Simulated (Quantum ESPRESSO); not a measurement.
```xyz
18
Lattice="7.4560 0.0000 0.0000 0.0000 7.4560 0.0000 0.0000 0.0000 11.1408" Properties=species:S:1:pos:R:3 pbc="T T T"
K      0.0000     3.7280     2.7852
K      0.0000     3.7280     8.3556
K      3.7280     0.0000     2.7852
K      3.7280     0.0000     8.3556
Te     3.7280     3.7280     5.5704
Te     0.0000     0.0000     0.0000
Br     1.4382     2.2676     5.5704
Br     6.0178     5.1884     5.5704
Br     5.1884     1.4382     5.5704
Br     2.2676     6.0178     5.5704
Br     5.1662     1.4604     0.0000
Br     2.2898     5.9956     0.0000
Br     1.4604     2.2898     0.0000
Br     5.9956     5.1662     0.0000
Br     0.0000     0.0000     2.7248
Br     0.0000     0.0000     8.4160
Br     3.7280     3.7280     2.8456
Br     3.7280     3.7280     8.2952
```
The cell comes from the Materials Project (a computed structure). It is K2TeBr6 in P4/mnc; whether this form has been observed was not checked. Stability against distortions was not tested. Forces on the atoms reach 0.12 eV/Å at this level.

A lattice sum over point charges, one formal value an element (K +1, Te +4, Br -1), with no Sternheimer factor, costs far less than a self-consistent run. Taken along the main axis of each site's self-consistent tensor, it gives:

```
site                                V along that axis, point charges (a.u.)
----------------------------------  ---------------------------------------
K (atoms 1, 2, 3, 4)                                                  0.004
Te (atoms 5, 6)                                                       0.002
Br1 (atoms 7, 8, 9, 10, 11, 12, …)                                    0.043
Br2 (atoms 15, 16, 17, 18)                                            0.038
```

Q: How do the values of PBE PAW (JTH datasets; density from pw.x of a modified build of Quantum ESPRESSO, gradients reconstructed from it by a script) compare?

A: 
```json
[
 {"site": "K", "Vzz, PAW (a.u.)": "0.110", "PAW over point charges": "27"},
 {"site": "Te", "Vzz, PAW (a.u.)": "0.158", "PAW over point charges": "–"},
 {"site": "Br1", "Vzz, PAW (a.u.)": "3.735", "PAW over point charges": "87"},
 {"site": "Br2", "Vzz, PAW (a.u.)": "3.616", "PAW over point charges": "94"}
]
```
  Cores are frozen. Against all-electron runs on small test molecules, this scheme's |Vzz| missed by +10 % on K, −5 % on Br. Te had no test against all-electron runs. Spin–orbit coupling is left out, a limit on Te.
